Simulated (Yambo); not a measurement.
Yambo run on a free-standing WS$_{2}$ monolayer (symmetry P-6m2, slab cell 16.1 Å high). The wavefunctions are norm-conserving PBE (Quantum ESPRESSO, 74 Ry, scalar-relativistic) ones on a 6×6×1 mesh (13 occupied bands); a = 3.1592 Å, b = 3.1592 Å, c = 16.1000 Å, α = 90.00°, β = 90.00°, γ = 120.00°.

Yambo input:

```
rim_cut
HF_and_locXC
RandQpts= 1000000
RandGvec= 2 Ry
CUTGeo= "slab z"
EXXRLvcs= 74 Ry
VXCRLvcs= 296 Ry
% QPkrange
 1 | 1 | 13 | 14 |
 4 | 4 | 13 | 14 |
 7 | 7 | 13 | 14 |
%
```

k points by index: 1 = Γ, 4 = M, 7 = K.

Table of the .hf output:

```
#    K-point    Band    Eo [eV]    Ehf [eV]    Vxc [eV]    Vnlxc [eV]
#
    1    13    -0.135403    -1.005097    -14.41542    -15.28512
    1    14    2.934951    7.565027    -15.17095    -10.54087
    4    13    -0.953174    -2.677991    -13.82932    -15.55414
    4    14    2.952845    8.395203    -17.57839    -12.13603
    7    13    0.000000    -0.494099    -15.20831    -15.70241
    7    14    1.921812    6.255138    -16.36274    -12.02941
```
Exchange alone, without screening.

Spin-orbit coupling is not included.

Geometry relaxed with PBE+D3(BJ).
